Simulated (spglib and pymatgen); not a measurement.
Ga$_{2}$Cu: one structure

Input:

```
Ga2Cu
1.0
    2.79944     0.00000     0.00000
    0.00000     2.79944     0.00000
    0.00000     0.00000     5.80334
Ga Cu
2 1
Cartesian
  1.39972   1.39972   1.65001
  1.39972   1.39972   4.15333
  0.00000   0.00000   0.00000
```

Question: Determine the space group and list the independent atoms.

Answer: Tetragonal, point group 4/mmm, Pearson symbol tP3; the primitive cell holds 3 atoms. Sites, in one of the equivalent choices of origin:

Space group P4/mmm (No. 123); a = 2.799 Å, b = 2.799 Å, c = 5.803 Å, α = 90.00°, β = 90.00°, γ = 90.00°

```tsv
atom	site	symmetry	x	y	z
Ga	2h	4mm	0.5000	0.5000	0.2843
Cu	1a	4/mmm	0.0000	0.0000	0.0000
```

The structure is the DFT-relaxed one (GGA, GGA+U or r2SCAN) of Materials Project entry mp-11359. By spglib and pymatgen, symprec 0.01 Å.
